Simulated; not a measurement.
Starting cell, Al2O3 (space group R-3):

```xyz
10
Lattice="2.3856 1.3773 4.4308 -2.3856 1.3773 4.4308 0.0000 -2.7547 4.4308" Properties=species:S:1:pos:R:3 pbc="T T T"
Al     0.0000     0.0000     0.0000
Al     0.0000     0.0000     6.6462
Al     0.0000     0.0000     4.0718
Al     0.0000     0.0000     9.2206
O     -1.4604    -0.0531     7.8644
O      1.4604     0.0531     5.4280
O      0.6843     1.2913     7.8644
O     -0.6843    -1.2913     5.4280
O      0.7762    -1.2382     7.8644
O     -0.7762     1.2382     5.4280
```

A phonon eigenvector at Γ is frozen into this cell: atom i moves by Q times the vector below, so Q is the largest atomic displacement, in Å. The cell is held. It is one choice among 2 degenerate patterns.

```json
[
 {"atom": "Al3", "x": "-0.010", "y": "0.452", "z": "0.000"},
 {"atom": "Al4", "x": "0.010", "y": "-0.452", "z": "0.000"},
 {"atom": "O5", "x": "0.517", "y": "-0.663", "z": "-0.299"},
 {"atom": "O6", "x": "-0.517", "y": "0.663", "z": "0.299"},
 {"atom": "O7", "x": "0.001", "y": "0.258", "z": "-0.237"},
 {"atom": "O8", "x": "-0.001", "y": "-0.258", "z": "0.237"},
 {"atom": "O9", "x": "-0.539", "y": "-0.650", "z": "0.536"},
 {"atom": "O10", "x": "0.539", "y": "0.650", "z": "-0.536"}
]
```

Atoms not listed stay in place.

Computed with LDA (plane waves to 420 eV, PAW, scalar-relativistic). k mesh 8×8×8 (Γ-centred), Fermi-Dirac smearing 0.05 eV. The energy includes the smearing's −TS. Al2O3 was relaxed with its symmetry unable to fall. This structure of Al2O3 comes from the Materials Project and wasn't matched to a measured cell, so whether it has been observed is unchecked; the measured ambient cells at hand have space group No. 167. ΔE is measured from the undisplaced structure.

```tsv
Q (Å)	ΔE (eV/cell)
-0.100	0.646
-0.067	0.285
-0.033	0.071
0.000	0.000
0.033	0.072
0.067	0.294
0.100	0.676
```

Which DFPT wavenumber at Γ belongs to this mode?
A. 696 cm⁻¹
B. 284 cm⁻¹
C. 450 cm⁻¹
D. 579 cm⁻¹

A, 696 cm⁻¹. The curvature of the scan gives 696 cm⁻¹

(For displaced atoms, the force is minus the slope of the energy, and its curvature is a force constant, which sets phonon frequencies.)
